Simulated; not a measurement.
SrZr$_{2}$O$_{5}$:
```yaml
crystal:
  lattice:
    - [4.10239, 0.00000, 0.00000]
    - [0.00000, 4.10239, 0.00000]
    - [0.00000, 0.00000, 34.00000]
  atoms:
    - { symbol: Zr, position: [0.00000, 0.00000, 0.44171] }
    - { symbol: O, position: [0.50000, 0.00000, 0.44227] }
    - { symbol: O, position: [0.00000, 0.50000, 0.44227] }
    - { symbol: Sr, position: [0.50000, 0.50000, 0.50000] }
    - { symbol: O, position: [0.00000, 0.00000, 0.50000] }
    - { symbol: Zr, position: [0.00000, 0.00000, 0.55829] }
    - { symbol: O, position: [0.50000, 0.00000, 0.55773] }
    - { symbol: O, position: [0.00000, 0.50000, 0.55773] }
```
The layer is periodic in x and y and isolated along z.

Relaxed with r²SCAN+D4. Independent particles, no excitons; A = (ω/c) L ε₂ for a thin sheet at normal incidence, 0.1 eV broadening.

Tabulate the unnamed absorbance from the program at the r²SCAN+D4 level (PAW).



```
E (eV)  A xx (%)
------  --------
0.2          0.0
0.4          0.0
0.6          0.0
0.8          0.0
1.0          0.0
1.2          0.0
1.4          0.0
1.6          0.0
1.8          0.0
2.0          0.0
2.2          0.0
2.4          0.0
2.6          0.0
2.8          0.0
3.0          0.0
3.2          0.0
3.4          0.0
3.6          0.0
3.8          0.0
4.0          0.0
4.2          0.6
4.4          1.0
4.6          4.3
4.8          5.9
5.0          6.6
5.2         12.3
5.4         10.6
5.6          9.1
5.8          9.7
6.0          9.5
6.2         13.3
6.4         18.2
6.6         22.1
6.8         14.9
7.0         14.9
7.2          8.9
7.4          6.0
7.6          5.3
7.8          5.7
8.0          6.2
```

Space group P4/mmm (perovskite (001) sheet AB2X5). The layer was typed in or built on a layer type; whether it exists free-standing was not checked. The r²SCAN+D4 relaxation kept the symmetry of its start; whether a distortion lowers the energy is not shown. The run is not spin-polarised.

Potentials: the later of the program's two PAW sets.
